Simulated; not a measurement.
SnGe3 (P-4m2), relaxed with PBE (plane waves, PAW): a = b = 4.233 Å, c = 6.015 Å, α = β = γ = 90.00°.

- ΔH_f (eV/atom): 0.04
- B₀ by P(V) fit (GPa): 50.6

Task: The same phase is relaxed and computed with PBEsol in the same code. What are the cell and these values now?

Result: a = b = 4.166 Å, c = 5.919 Å, α = β = γ = 90.00°.

* **ΔH_f (eV/atom)**: 0.05
* **B₀ by P(V) fit (GPa)**: 58.1

Typed or built starts, not in the databases checked: SnGe3, P-4m2 (Ge on 2g, Ge on 1a, Sn on 1c). All cells were relaxed under the symmetry of their starts (and spin orders); stability against distortions was not tested throughout. Spin–orbit coupling is left out wherever it is not named.

Potentials: the earlier of the program's two PAW sets. The files were generated under PBE; for other functionals the program regenerates the frozen cores, and for LDA and PBEsol the local potential too.

The program is a plane-wave DFT code.

Formation energies count from the lowest solids of the elements computed at the same level, not from gases.
